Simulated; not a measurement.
C:
```cif
data_C24
_chemical_formula_sum 'C24'
_space_group_name_H-M_alt 'Cmcm'
_space_group_IT_number 63
_space_group_name_Hall '-C 2c 2'
_cell_length_a 2.50692
_cell_length_b 7.03406
_cell_length_c 8.33983
_cell_angle_alpha 90.000
_cell_angle_beta 90.000
_cell_angle_gamma 90.000
loop_
_space_group_symop_operation_xyz
  'x, y, z'
  '-x, -y, -z'
  '-x, -y, z+1/2'
  'x, y, -z+1/2'
  'x, -y, -z'
  '-x, y, z'
  '-x, y, -z+1/2'
  'x, -y, z+1/2'
  'x+1/2, y+1/2, z'
  '-x+1/2, -y+1/2, -z'
  '-x+1/2, -y+1/2, z+1/2'
  'x+1/2, y+1/2, -z+1/2'
  'x+1/2, -y+1/2, -z'
  '-x+1/2, y+1/2, z'
  '-x+1/2, y+1/2, -z+1/2'
  'x+1/2, -y+1/2, z+1/2'
loop_
_atom_site_label
_atom_site_type_symbol
_atom_site_symmetry_multiplicity
_atom_site_Wyckoff_symbol
_atom_site_fract_x
_atom_site_fract_y
_atom_site_fract_z
_atom_site_occupancy
C1 C 8 f 0.00000 0.24108 0.55474 1
C2 C 8 f 0.00000 0.56890 0.15753 1
C3 C 8 f 0.00000 0.02957 0.59025 1
```
(The calculation used a cell of 12 atoms; values per cell refer to that cell.)

Relaxed at zero pressure with DFT-r²SCAN with PAW potentials.

Question: The volume is raised by 3 % and shape and atoms relax at that volume. What pressure results, and how do the axes share the change?

Answer: -10.9 GPa; a 1.0 %, b 0.9 %, c 1.1 %; the energy rises by 6 meV/atom.

Question: The gap sampled on the k-mesh is 3.07 eV before. And after?

Answer: 3.11 eV.

Question: Give the new structure.

Answer: 
Space group Cmcm (No. 63); a = 2.531 Å, b = 7.097 Å, c = 8.432 Å, α = β = γ = 90.00°

| atom | site | symmetry | x | y | z |
|---|---|---|---|---|---|
| C | 8f | m.. | 0.0000 | 0.2410 | 0.5543 |
| C | 8f | m.. | 0.0000 | 0.5686 | 0.1573 |
| C | 8f | m.. | 0.0000 | 0.0295 | 0.5898 |

The phase is kept; no other phase was compared at this pressure.

The start of the workflow was typed in or built on a structure type; neither database checked (COD, Materials Project) lists it. It is not the phase usual at ambient conditions (space group No. 194, 227). The r²SCAN relaxation kept the symmetry of its start; its stability against distortions is not shown here. The volume moved by -24 % from the start of the relaxation.

Potentials: the earlier of the program's two PAW sets. The files were generated under PBE; for other functionals the program regenerates the frozen cores, and for LDA and PBEsol the local potential too.
